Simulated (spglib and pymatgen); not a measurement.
**SiSe2 in Ibam**

Space group Ibam (No. 72); a = 6.224 Å, b = 10.020 Å, c = 5.871 Å, α = β = γ = 90.00°

```json
[
 {"atom": "Si", "site": "4a", "symmetry": "222", "x": "0.0000", "y": "0.0000", "z": "0.2500"},
 {"atom": "Se", "site": "8j", "symmetry": "..m", "x": "0.2032", "y": "0.1206", "z": "0.0000"}
]
```

### Question
How many optical modes are there at Γ, of which symmetry, and which show in IR and Raman spectra?

### Answer
Point group mmm, 6 atoms in the primitive cell, 18 modes. Γ = 2Ag + 3B1g + 2B2g + 2B3g + Au + 2B1u + 3B2u + 3B3u. Acoustic: B1u + B2u + B3u. IR active: B1u + 2B2u + 2B3u. Raman active: 2Ag + 3B1g + 2B2g + 2B3g. Silent: Au. (Labels as in phonopy's character tables, standard setting.)

Structure: Materials Project mp-568264, relaxed with DFT. Analysis: spglib and pymatgen, 0.01 Å.
